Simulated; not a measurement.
# Cs₃Ag₉Sb₄S₁₂ — field gradients at the nuclei

The cell is a computed structure from the Materials Project (it need not be an observed phase).

Space group I-4 (No. 82); a = 11.2648, c = 12.0362 Å.

```
site  Wyckoff  site symmetry       x       y       z
 Cs1       2a           -4..  0.0000  0.0000  0.0000
 Cs2       4e            2..  0.0000  0.0000  0.3262
 Ag4       2d           -4..  0.5000  0.0000  0.2500
 Ag5       8g              1  0.3215  0.1672  0.1649
 Ag7       8g              1  0.8395  0.3291  0.1699
  Sb       8g              1  0.6126  0.1309  0.9946
 S17       8g              1  0.3019  0.6677  0.0021
 S21       8g              1  0.0557  0.2646  0.1604
 S23       8g              1  0.7245  0.0551  0.1597
```

One atom of each set is listed; the run and its k-mesh use a cell of 28 atoms with edges of 9.98, 9.98, 9.98 Å.

The numbers come from a DFT calculation (PBE, plane waves and PAW, scalar-relativistic, 420 eV cutoff, Γ-centred 4×4×4 k-points, Fermi–Dirac smearing 0.02 eV).

C_Q = eQV_zz/h, which is 24.18 MHz for Q = 1 b and V_zz = 10²¹ V/m²; η = (V_xx − V_yy)/V_zz.

133Cs: I = 7/2, Q = -3.430 mb; ¹²³Sb: I = 7/2, Q = -692.0 mb; ³³S: I = 3/2, Q = -69.40 mb. Q values from Pyykkö, Mol. Phys. 116, 1328 (2018).

```
site  atoms                                               first shell  V_zz (10²¹ V/m²)     η  C_Q (MHz)
 Cs1      1                   8 S at 3.61–3.70 Å; also 2 Cs at 3.93 Å              7.98  0.00     -0.662
 Cs2      2              8 S at 3.58–3.75 Å; also 2 Cs at 3.93–4.18 Å              3.03  0.36     -0.252
 Ag4      1                        4 S at 2.82 Å; also 4 Ag at 2.94 Å              8.12  0.00          –
 Ag5      4                    3 S at 2.52–2.61 Å; also 1 S at 3.19 Å             12.88  0.37          –
 Ag7      4                    3 S at 2.54–2.57 Å; also 1 S at 3.35 Å             14.57  0.05          –
  Sb      4                                        3 S at 2.47–2.50 Å             -23.1  0.19        387
 S17      4                       1 Sb at 2.47 Å, 2 Ag at 2.52–2.57 Å             11.43  0.57      -19.2
 S21      4  1 Sb at 2.47 Å, 2 Ag at 2.54–2.56 Å; also 1 Ag at 3.19 Å             10.21  0.91      -17.1
 S23      4  1 Sb at 2.50 Å, 3 Ag at 2.56–2.82 Å; also 1 Ag at 3.35 Å              8.26  0.33      -13.9
```

An axis of threefold or higher order runs through Cs1 and Ag4, so V_zz lies along it and η is zero. At Ag5, Ag7 and Sb V_zz stands upright on the plane through its three neighbours (within 8°) in each case. At S17 and S23 V_zz points along its one bond to Sb (within 10°) in each case.

Ag has no stable isotope with a ground-state quadrupole moment in the table, so no C_Q is given.

Without spin–orbit coupling (the program notes it for Ag, Cs and Sb) the gradients can shift by some per cent, and by up to a factor of two, as the program warns. With these PAW files V_zz is typically within 2 to 3 % of all-electron values, but misses above 10 % occur on Sb.

Hardware: 2 threads of Arm Neoverse V2 (aarch64; 8 cores open to the job, memory cap 5.0 GiB, no GPU), a shared host with a load of 0.8 a core. Wall time 3.5 min, CPU time 7 min, peak memory 2.8 GiB.
